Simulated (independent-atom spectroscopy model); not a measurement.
X-ray reflectivity of WO₃ / CuO / MgO / SiO₂

Calculated: specular X-ray reflectivity by Parratt recursion with Névot-Croce roughness and Henke factors; no beam divergence or background; θ is the grazing angle of incidence, not 2θ. Photon energy 10000 eV; layers from the top.

| layer | density (g/cm³) | thickness (nm) | roughness of its top (nm) |
| --- | --- | --- | --- |
| WO₃ | 6.48 | 3.87 | 0.38 |
| CuO | 5.41 | 4.87 | 0.17 |
| MgO | 3.37 | 2.73 | 0.1 |
| SiO₂ | 2.2 | substrate | 0.57 |

(θ (°), log₁₀ R): (0.100, -0.02), (0.150, -0.04), (0.200, -0.15), (0.250, -0.35), (0.300, -0.68), (0.350, -1.17), (0.400, -1.77), (0.450, -2.24), (0.500, -2.38), (0.550, -2.46), (0.600, -2.59), (0.650, -2.73), (0.700, -2.85), (0.750, -3.00), (0.800, -3.23), (0.850, -3.59), (0.900, -3.93), (0.950, -3.77), (1.000, -3.55), (1.050, -3.47), (1.100, -3.55), (1.150, -3.77), (1.200, -4.20), (1.250, -4.80), (1.300, -4.65), (1.350, -4.30), (1.400, -4.17), (1.450, -4.20), (1.500, -4.37), (1.550, -4.68), (1.600, -5.20), (1.650, -5.72), (1.700, -5.36), (1.750, -5.05), (1.800, -4.91), (1.850, -4.91), (1.900, -5.01), (1.950, -5.23), (2.000, -5.63), (2.050, -6.31), (2.100, -6.16), (2.150, -5.66), (2.200, -5.43), (2.250, -5.36), (2.300, -5.43), (2.350, -5.65), (2.400, -6.06), (2.450, -6.94), (2.500, -6.92), (2.550, -6.23)

The reflectivity stays below one half from 0.25° on. Away from its ends the grid shows 5 minima deeper than 0.02 in log₁₀ R, and log₁₀ R is -6.2 at 2.55°.
